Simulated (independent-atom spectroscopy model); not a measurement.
# X-ray reflectivity of W / In₂O₃ / GaN

Model calculation of the specular X-ray reflectivity by Parratt recursion with Névot-Croce roughness and Henke factors; no beam divergence or background; θ is the grazing angle of incidence, not 2θ. Photon energy 8047.8 eV; layers from the top.

```
layer  density (g/cm³)  thickness (nm)  roughness of its top (nm)
    W            17.72            9.61                        0.6
In₂O₃             6.74            3.31                       0.76
  GaN             6.15       substrate                       0.66
```

(θ (°), log₁₀ R): (0.100, -0.01), (0.150, -0.02), (0.200, -0.03), (0.250, -0.04), (0.300, -0.05), (0.350, -0.07), (0.400, -0.10), (0.450, -0.14), (0.500, -0.23), (0.550, -0.40), (0.600, -0.75), (0.650, -1.34), (0.700, -1.93), (0.750, -1.79), (0.800, -1.68), (0.850, -1.72), (0.900, -1.89), (0.950, -2.17), (1.000, -2.56), (1.050, -2.98), (1.100, -3.02), (1.150, -2.85), (1.200, -2.76), (1.250, -2.78), (1.300, -2.91), (1.350, -3.14), (1.400, -3.48), (1.450, -3.86), (1.500, -3.97), (1.550, -3.82), (1.600, -3.72), (1.650, -3.73), (1.700, -3.83), (1.750, -4.01), (1.800, -4.26), (1.850, -4.54), (1.900, -4.72), (1.950, -4.75), (2.000, -4.73), (2.050, -4.73), (2.100, -4.79), (2.150, -4.90), (2.200, -5.05), (2.250, -5.23), (2.300, -5.43), (2.350, -5.61), (2.400, -5.71), (2.450, -5.75), (2.500, -5.78), (2.550, -5.83), (2.600, -5.93), (2.650, -6.08), (2.700, -6.27), (2.750, -6.47), (2.800, -6.63), (2.850, -6.72), (2.900, -6.77), (2.950, -6.83), (3.000, -6.93), (3.050, -7.07)

The reflectivity stays below one half from 0.55° on. Away from its ends the grid shows 4 minima deeper than 0.02 in log₁₀ R, and log₁₀ R is -7.1 at 3.05°.
